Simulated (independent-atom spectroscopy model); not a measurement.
## X-ray reflectivity of TaN / C / Si

Model calculation of the specular X-ray reflectivity by Parratt recursion with Névot-Croce roughness and Henke factors; no beam divergence or background; θ is the grazing angle of incidence, not 2θ. Photon energy 8047.8 eV; layers from the top.

```
layer  density (g/cm³)  thickness (nm)  roughness of its top (nm)
  TaN            12.27            17.6                       0.68
    C             1.94            4.62                       0.95
   Si             2.33       substrate                       0.65
```

(θ (°), log₁₀ R): (0.090, -0.01), (0.130, -0.02), (0.170, -0.03), (0.210, -0.04), (0.250, -0.05), (0.290, -0.06), (0.330, -0.07), (0.370, -0.10), (0.410, -0.16), (0.450, -0.31), (0.490, -0.93), (0.530, -1.27), (0.570, -1.05), (0.610, -1.32), (0.650, -2.08), (0.690, -2.22), (0.730, -1.82), (0.770, -1.84), (0.810, -2.14), (0.850, -2.76), (0.890, -2.96), (0.930, -2.59), (0.970, -2.51), (1.010, -2.65), (1.050, -3.02), (1.090, -3.53), (1.130, -3.45), (1.170, -3.19), (1.210, -3.16), (1.250, -3.32), (1.290, -3.70), (1.330, -4.12), (1.370, -3.97), (1.410, -3.77), (1.450, -3.78), (1.490, -3.98), (1.530, -4.35), (1.570, -4.61), (1.610, -4.48), (1.650, -4.38), (1.690, -4.44), (1.730, -4.64), (1.770, -4.90), (1.810, -5.04), (1.850, -5.05), (1.890, -5.05), (1.930, -5.12), (1.970, -5.25), (2.010, -5.41), (2.050, -5.58), (2.090, -5.69), (2.130, -5.72), (2.170, -5.74), (2.210, -5.83), (2.250, -6.00), (2.290, -6.21), (2.330, -6.32), (2.370, -6.32), (2.410, -6.36), (2.450, -6.49)

The reflectivity stays below one half from 0.45° on. Away from its ends the grid shows 6 minima deeper than 0.02 in log₁₀ R, and log₁₀ R is -6.5 at 2.45°.
